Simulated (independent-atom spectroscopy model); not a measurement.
**X-ray reflectivity of B₄C / WSe₂ / InP / Cu / GaN**

Simulated: specular X-ray reflectivity by Parratt recursion with Névot-Croce roughness and Henke factors; no beam divergence or background; θ is the grazing angle of incidence, not 2θ. Photon energy 8047.8 eV; layers from the top.

```
layer  density (g/cm³)  thickness (nm)  roughness of its top (nm)
  B₄C             2.49            12.1                       0.66
 WSe₂             8.58            6.61                       0.28
  InP             4.38            3.11                       0.49
   Cu             7.86            8.04                       0.46
  GaN             6.15       substrate                        0.3
```

(θ (°), log₁₀ R): (0.080, 0.00), (0.110, 0.00), (0.140, 0.00), (0.170, 0.00), (0.200, -0.01), (0.230, -0.01), (0.260, -0.02), (0.290, -0.06), (0.320, -0.15), (0.350, -0.37), (0.380, -0.81), (0.410, -1.30), (0.440, -0.94), (0.470, -0.82), (0.500, -0.90), (0.530, -1.12), (0.560, -1.42), (0.590, -1.71), (0.620, -1.91), (0.650, -2.06), (0.680, -2.20), (0.710, -2.41), (0.740, -2.82), (0.770, -3.84), (0.800, -3.20), (0.830, -2.64), (0.860, -2.45), (0.890, -2.44), (0.920, -2.53), (0.950, -2.64), (0.980, -2.71), (1.010, -2.76), (1.040, -2.83), (1.070, -2.94), (1.100, -3.04), (1.130, -3.14), (1.160, -3.29), (1.190, -3.55), (1.220, -3.99), (1.250, -4.69), (1.280, -5.20), (1.310, -4.68), (1.340, -4.21), (1.370, -3.87), (1.400, -3.69), (1.430, -3.66), (1.460, -3.78), (1.490, -4.04), (1.520, -4.38), (1.550, -4.43), (1.580, -4.26), (1.610, -4.16), (1.640, -4.15), (1.670, -4.17), (1.700, -4.19), (1.730, -4.20), (1.760, -4.20), (1.790, -4.15), (1.820, -4.09), (1.850, -4.06)

The reflectivity stays below one half from 0.35° on. Away from its ends the grid shows 5 minima deeper than 0.02 in log₁₀ R, and log₁₀ R is -4.1 at 1.85°.
